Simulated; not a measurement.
A starting guess for Pt:

```xyz
1
Lattice="0.0000 1.9600 1.9600 1.9600 0.0000 1.9600 1.9600 1.9600 0.0000" Properties=species:S:1:pos:R:3 pbc="T T T"
Pt     0.0000     0.0000     0.0000
```

What pressure does PBE (plane waves, PAW) find here?

10.3 GPa.

Cell and atoms are relaxed under the start's symmetry. What changes?

The volume grows by 3.8 % and the energy changes by -18 meV/atom; space group Fm-3m. Structure at the end of this first relaxation, on a 14×14×14 k-mesh:
```xyz
1
Lattice="0.0000 1.9846 1.9846 1.9846 0.0000 1.9846 1.9846 1.9846 0.0000" Properties=species:S:1:pos:R:3 pbc="T T T"
Pt     0.0000     0.0000     0.0000
```

The PBE relaxation kept the symmetry of its start. The run is not spin-polarised. Scalar-relativistic: spin–orbit coupling is off unless named, which matters more the heavier the elements.

Potentials: the earlier of the program's two PAW sets.
